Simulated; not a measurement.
Data:

B2O3:
```
B2O3
1.0
    4.34890     0.00000     0.00000
   -2.17445     3.76626     0.00000
    0.00000     0.00000     8.37062
B O
6 9
Direct
  0.76769   0.60156   0.77479
  0.39844   0.16613   0.10812
  0.83387   0.23231   0.44146
  0.60156   0.76769   0.22521
  0.16613   0.39844   0.89188
  0.23231   0.83387   0.55854
  0.14697   0.54914   0.46027
  0.45086   0.59784   0.79361
  0.40216   0.85303   0.12694
  0.54914   0.14697   0.53973
  0.59784   0.45086   0.20639
  0.85303   0.40216   0.87306
  0.00000   0.84084   0.66667
  0.15916   0.15916   0.00000
  0.84084   0.00000   0.33333
```

This is the PBEsol-relaxed structure. Cartesian axes are those of the cell as given.

Task: All from plane-wave PAW PBEsol, unless another level is named. Predict the formation energy from the elements (no fitted shifts).

Result: -2.38 eV/atom.

Task: Predict the smallest direct gap on the standard path.

Result: 6.62 eV.

Task: Give the band gap.

Result: 6.37 eV (indirect).

Task: Give the HSE06 gap on the PBEsol cell.

Result: 8.45 eV.

Task: What about the conduction-band minimum?

Result: on the Γ–A line, 94 % of the way from Γ (2 equivalent valleys).

Task: And the valence-band maximum?

Result: off the standard path, at k = (-0.104, 0.448, 0.417) in fractions of the reciprocal vectors.

Space group P3_121. The workflow started from a Materials Project entry (that database holds measured and hypothetical structures alike); the Crystallography Open Database files this formula in space group No. 152, but the cells were not matched. Whether it is the stable phase at ambient conditions was not checked. The cell was relaxed with PBEsol under the symmetry of its start; its stability against distortions is not shown here. The references are the lowest solids computed at this level, not always the standard phases (solids in place of the gases).

Potentials: the later of the program's two PAW sets.
